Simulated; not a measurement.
Au:
```yaml
crystal:
  lattice:
    - [4.41390, 0.00000, 0.00000]
    - [-2.20695, 3.82255, 0.00000]
    - [0.00000, 0.00000, 26.00000]
  atoms:
    - { symbol: Au, position: [0.33333, 0.66667, 0.50000] }
    - { symbol: Au, position: [0.66667, 0.33333, 0.50000] }
```
The layer is periodic in x and y and isolated along z.

Relaxed with r²SCAN+D4. Special points in fractions of this cell's reciprocal vectors: Γ (0.000, 0.000, 0.000); M (0.500, 0.000, 0.000); K (0.333, 0.333, 0.000).

### Question
List the band energies nearest the Fermi level at these points for DFT-r²SCAN+D4 with spin–orbit coupling with PAW potentials.

### Answer
In eV from the Fermi level; about four levels below and three above (degenerate sets whole), none deeper than 8.9 eV; points with the same levels are listed once. The vacuum level lies at 5.98 eV, so the pair at 5.98 eV at Γ marks the onset of free states in the vacuum, not a band of the gold layer.

```tsv
k	below	above
Γ	-1.39 -1.39 -1.23 -1.23	2.57 2.57 5.98 5.98
M	-1.03 -1.03 -0.44 -0.44	0.43 0.43 4.82 4.82
K	-0.14 -0.14 -0.03 -0.03	0.03 0.03 2.21 2.21
```

Space group P6/mmm (flat honeycomb). The layer was typed in or built on a layer type; whether it exists free-standing was not checked. It is flat by the symmetry kept. Symmetry was held in the r²SCAN+D4 relaxation; its stability against distortions is not shown here. The pairwise dispersion correction was not fitted to metals.

Potentials: the later of the program's two PAW sets.
